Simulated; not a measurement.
input.yaml:

```yaml
crystal:
  lattice:
    - [3.4126449338, 0.0, 0.0]
    - [-1.7063224669, 2.9554372067, 0.0]
    - [0.0, 0.0, 7.8883002183]
  atoms:
    - { symbol: Pa, position: [0.0, 0.0, 0.0], spin: 0.05 }
    - { symbol: Pa, position: [0.0, 0.0, 0.5], spin: 0.05 }
    - { symbol: S, position: [0.3333333333, 0.6666666667, 0.25] }
    - { symbol: S, position: [0.6666666667, 0.3333333333, 0.75] }
basis:
  ecutwfc: 420
  ecutrho_ratio: 4
kpoints:
  mp_grid: { grid: [10, 10, 4] }
hamiltonian:
  xc: pbesol
scf:
  occupations: { method: gaussian, width: 0.05 }
  lower_state_search: "off"
output:
  forces: true
  stress: true
  eigenvalues: true
  populations: true
magnetization:
  spin_polarized: true
relax:
  f_tol: 0.01
  max_steps: 40
  cell: { stress_tol: 0.1, fix: [volume] }
checkpoint:
  read: start.run
```

Launched as:
```sh
dft run input.yaml --threads 4 --pin off --max-ram 4096MiB --backend cpu --events-out ev --progress --plain --runs-dir out
```

The folder start.run holds the converged state of an earlier run on the same cell; the run starts from that state's density and uses only the symmetry operations that the state has.

This is a trial structure: such lanthanide and actinide compounds mostly take the rock-salt structure.

**Question.** About how long does the run take on 4 threads of Arm Neoverse V2, with other jobs on the host, and how much memory does it need?

**Answer.** About 13 s, with a peak of 0.54 GiB.

What the program printed, in part:

```
band count auto-derived: 37 (N_el = 38.0; filled up to band 19; 24 by the electrons, moments and atoms)
Pseudopotentials: kind: paw
Pseudopotential: Pa, paw, valence charge 13, recommended cutoff 420 eV (normal), Pa.paw
Pseudopotential: S, paw, valence charge 6, recommended cutoff 420 eV (normal), S.paw
Crystal: 4 atoms, lattice volume = 79.560 Å³
Basis set: ecut = 420 eV, 1575 PW (Γ), exchange–correlation on 48×48×108 points (8 copies of the dense FFT grid, shifted against one another)
Bands: 37, of which v1, the nominal top of the filled ones, is band 19 counted from 1 (18 counted from 0)
Symmetry: 24 space group operations
Space group: P63/mmc (ITA 194), of the structure as read, at distance tolerance 4.3e-5 Å
Magnetic group: BNS 194.263 (UNI 1493), of the structure as read, at distance tolerance 4.3e-5 Å
k-points: 42 of 400
Initial density: read from a saved state, or passed on in memory by an earlier SCF of this step, an earlier step, the calling program or the single point that the run made first
Starting moments: Σ|m| = 0.1 μB on 2 of 4 sites; this step starts from the density that it was given
Initial wavefunctions: pseudopotential atomic-orbital guess
Functional: x = pbesol(κ = 0.804, μ = 0.12346), c = pbesol(β = 0.046)
iter 1 solved again at ethr=1.51e-5 eV; its pass at ethr=3.10e-3 eV (dr2=5.73e-3 eV) is discarded
```

```
SCF iter   1: F=—  HF=-28709.583783 eV  |F-HF|=—  |Δ(HF+E_count)|=         —  Δρ=1.28e-3 (↑1.28e-3 ↓1.28e-3)  dr2=5.37e-3  dr2_m=2.97e-13  M= 0.000 μB ∫|m|=0.000 μB
SCF iter   2: F=—  HF=-28709.583027 eV  |F-HF|=—  |Δ(HF+E_count)|=   7.56e-4  Δρ=8.80e-4 (↑8.80e-4 ↓8.80e-4)  dr2=2.64e-3  dr2_m=9.75e-14  M= 0.000 μB ∫|m|=0.000 μB
SCF iter   3: F=—  HF=-28709.582404 eV  |F-HF|=—  |Δ(HF+E_count)|=   6.23e-4  Δρ=2.05e-4 (↑2.05e-4 ↓2.05e-4)  dr2=2.10e-4  dr2_m=1.14e-13  M= 0.000 μB ∫|m|=0.000 μB
SCF iter   4: F=—  HF=-28709.582338 eV  |F-HF|=—  |Δ(HF+E_count)|=   6.60e-5  Δρ=5.11e-5 (↑5.11e-5 ↓5.11e-5)  dr2=1.08e-5  dr2_m=3.12e-12  M= 0.000 μB ∫|m|=0.000 μB
SCF iter   5: F=—  HF=-28709.582334 eV  |F-HF|=—  |Δ(HF+E_count)|=   3.88e-6  Δρ=1.16e-5 (↑1.16e-5 ↓1.16e-5)  dr2=5.09e-7  dr2_m=3.41e-12  M= 0.000 μB ∫|m|=0.000 μB
SCF iter   6: F=-28709.582334 eV  HF=-28709.582334 eV  |F-HF|=2.29e-8  |Δ(HF+E_count)|=   4.99e-8  Δρ=4.53e-6 (↑4.52e-6 ↓4.53e-6)  dr2=6.66e-8  dr2_m=1.53e-13  M=0.000 μB ∫|m|=0.000 μB
SCF 1 converged in 6 iterations: F = -28709.582334 eV  dr2 = 6.66e-8
relax step   1: F+E_penalty+E_count = -28709.58233394 eV  Δ(F+E_penalty+E_count) = +0.000e0 eV  max|allowed force component| = 7.401e-17 eV/Å  Δτ_max = 0.0000 Å  P = +0.502 GPa  Ω = 79.560 Å³  fix = [volume]  reactions: volume +0.502 GPa  (6 SCF iters, dr2 threshold 1.00e-7 eV, accepted)
SCF iter   1: F=—  HF=-28709.589034 eV  |F-HF|=—  |Δ(HF+E_count)|=         —  Δρ=2.84e-3 (↑2.80e-3 ↓2.84e-3)  dr2=5.10e-2  dr2_m=4.98e-7  M= 0.000 μB ∫|m|=0.001 μB
SCF iter   2: F=—  HF=-28709.580980 eV  |F-HF|=—  |Δ(HF+E_count)|=   8.05e-3  Δρ=1.95e-3 (↑1.92e-3 ↓1.95e-3)  dr2=2.56e-2  dr2_m=2.90e-7  M= 0.000 μB ∫|m|=0.001 μB
...
SCF 2 converged in 6 iterations: F = -28709.572847 eV  dr2 = 1.59e-7
SCF 3 converged in 10 iterations: F = -28709.591138 eV  dr2 = 2.18e-12
SCF 4 converged in 4 iterations: F = -28709.591234 eV  dr2 = 5.91e-8
...
SCF iter   3: F=—  HF=-28709.591211 eV  |F-HF|=—  |Δ(HF+E_count)|=   4.99e-8  Δρ=7.06e-7 (↑6.68e-7 ↓7.06e-7)  dr2=2.33e-9  dr2_m=9.03e-13  M=0.000 μB ∫|m|=0.000 μB
SCF iter   4: F=—  HF=-28709.591211 eV  |F-HF|=—  |Δ(HF+E_count)|=  1.09e-10  Δρ=4.55e-7 (↑4.55e-7 ↓4.20e-7)  dr2=6.90e-10  dr2_m=5.34e-13  M=0.000 μB ∫|m|=0.000 μB
SCF iter   5: F=-28709.591211 eV  HF=-28709.591211 eV  |F-HF|=3.64e-12  |Δ(HF+E_count)|=  9.82e-11  Δρ=1.46e-7 (↑1.46e-7 ↓1.28e-7)  dr2=4.65e-11  dr2_m=4.17e-13  M=0.000 μB ∫|m|=0.000 μB
SCF 5 converged in 5 iterations: F = -28709.591211 eV  dr2 = 4.65e-11
```

```
SCF converged after 5 iterations
Magnetization: 0.0000 μB (19.0000 up, 19.0000 down)
Absolute magnetization: 0.0000 μB (∫|ρ↑−ρ↓|, with the PAW one-centre terms)
Per-site moments (μB) at R_I (Å): [(0.00000, 1.14629), (0.00000, 1.14629), (0.00000, 1.14629), (0.00000, 1.14629)]
Free energy (F): -28709.591211 eV
E sigma→0 (E₀):  -28709.586509 eV
Entropy (-TS):   -0.009405 eV (-2.351 meV/atom)
Fermi energy:    16.784045 eV
--- Per-component energies (eV) ---
  E_band       = 130.163126
  E_kinetic    = 722.287161
  E_local      = -773.981054  (includes V_loc(G=0)·N_el)
  E_nonlocal   = 439.116418
  E_hartree    = 248.906798
  E_xc         = -666.343482
  E_vxc        = -540.313269  (∫ρ·V_xc dr)
  E_paw        = -25729.539469  (= ΣΔE_a)
  E_vpaw       = -214.759792  (= ΣTr[D̂ρ^β])
  E_aug_tail   = 0.000010  (compensation charges beyond the density's cutoff)
  E_ewald      = -2950.467612
  E_core_change = 0.439423  (= ΣΔE_core)
  E_smearing   = -0.009405  (= −TS)
--- Forces (eV/Å), atoms counted from 1 ---
  atom   1  Pa     0.00000000     0.00000000     0.00000000
  atom   2  Pa     0.00000000     0.00000000     0.00000000
  atom   3  S      0.00000000     0.00000000     0.00000000
  atom   4  S      0.00000000     0.00000000     0.00000000
--- Stress (GPa, compression-positive) ---
        1.132215       0.000000       0.000000
        0.000000       1.132215       0.000000
        0.000000       0.000000       1.137453
  P = ⅓ Tr σ = 1.1340 GPa (11.340 kbar)
--- Band table (eV; the first three rows and the last of 84) ---
  k-point 0 ↑: bands = ["-25.3229", "-25.2953", "-3.4901", "-2.0677", "-0.8329", "-0.8329", "-0.7578", "-0.7578", "1.9391", "4.7540", "9.9984", "13.0161", "13.3115", "13.3115", "13.9172", "13.9172", "13.9283", "16.0370", "16.8072", "16.8404", "17.2460", "17.2460", "17.5418", "17.5418", "17.5720", "17.5720", "18.0899", "18.1692", "18.1692", "18.5140", "18.5140", "18.7471", "18.7493", "18.8847", "19.3102", "19.3102", "19.9653"]
  k-point 1 ↑: bands = ["-25.3189", "-25.2994", "-3.3328", "-2.3551", "-0.8220", "-0.8220", "-0.7689", "-0.7689", "2.3833", "4.3216", "10.4222", "12.4136", "13.3935", "13.3935", "13.8207", "13.8207", "14.3643", "15.7759", "16.6829", "16.7578", "17.2693", "17.2693", "17.4625", "17.4625", "17.6142", "17.6142", "17.9468", "17.9468", "18.3306", "18.7474", "18.7490", "18.8201", "18.8763", "18.8763", "19.4558", "19.4558", "20.4220"]
  k-point 2 ↑: bands = ["-25.3091", "-25.3091", "-2.9016", "-2.9016", "-0.7956", "-0.7956", "-0.7956", "-0.7956", "3.3567", "3.3567", "11.3798", "11.3798", "13.5999", "13.5999", "13.5999", "13.5999", "15.0779", "15.0779", "16.6698", "16.6698", "17.3435", "17.3435", "17.3435", "17.3435", "17.7336", "17.7336", "17.7336", "17.7336", "18.6378", "18.6378", "18.7482", "18.7482", "19.3769", "19.3769", "19.3769", "19.3769", "21.4607"]
  k-point 41 ↓: bands = ["-25.0974", "-25.0974", "-2.7856", "-2.7856", "-2.3049", "-2.3049", "-1.8672", "-1.8672", "3.6445", "3.6445", "10.5285", "10.5285", "11.9733", "11.9733", "12.8701", "12.8701", "16.7363", "16.7363", "16.7838", "16.7838", "17.1989", "17.1989", "17.5193", "17.5193", "17.8833", "17.8833", "18.0962", "18.0962", "18.3238", "18.3238", "18.4493", "18.4493", "20.8232", "20.8232", "21.1523", "21.1523", "22.2848"]
--- Relaxed structure (4 steps of the walk, 3 accepted, 1 SCFs on fresh bases) ---
  F+E_penalty+E_count = -28709.59121089 eV   max|allowed force component| = 6.245e-17 eV/Å   (the final SCF, on the basis selected at the relaxed cell)
  cell:  # Å, volume = 79.5603 Å³
    - [3.43486, 0.00000, 0.0]
    - [-1.71743, 2.97467, 0.0]
    - [0.0, 0.0, 7.78661]
  atoms:
    - { symbol: Pa, position: [0.00000, 0.00000, 0.0] }
    - { symbol: Pa, position: [0.00000, 0.00000, 0.5] }
    - { symbol: S, position: [0.33333, 0.66667, 0.25] }
    - { symbol: S, position: [0.66667, 0.33333, 0.75] }
--- Löwdin populations: 4 sites ---
  site symbol       q [e]    m [muB]
     0     Pa     13.3083     0.0000
     1     Pa     13.3083     0.0000
     2      S      5.6165     0.0000
     3      S      5.6165     0.0000
```

In short (PBEsol): energy lowered by 2.2 meV/atom, pressure 1.1 GPa, gap on the mesh zero (metallic), no spin moment left.

Total energies depend on the potentials used, so only differences within one code and one set of settings carry meaning.

For elements this heavy, spin–orbit coupling would shift levels and gaps; it isn't included here. The starting moments died out; a magnetic state reached from other starts isn't excluded.
